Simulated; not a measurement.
Crystals of one structure type (diamond), relaxed and computed with DFT-LDA with PAW potentials.

```json
[
 {"crystal": "C", "a (Å)": "[?]", "gap (eV)": "[?]"},
 {"crystal": "Si", "a (Å)": "5.402", "gap (eV)": "0.44"},
 {"crystal": "Ge", "a (Å)": "5.622", "gap (eV)": "none"},
 {"crystal": "Sn", "a (Å)": "6.474", "gap (eV)": "none"}
]
```

Fill in the missing entries.


- C, a (Å): 3.532
- C, gap (eV): 4.17

Not the usual ambient phase: Sn, diamond. All cells were relaxed under the symmetry of their starts (and spin orders); stability against distortions was not tested throughout. Spin–orbit coupling is left out wherever it is not named.

Potentials: the later of the program's two PAW sets.
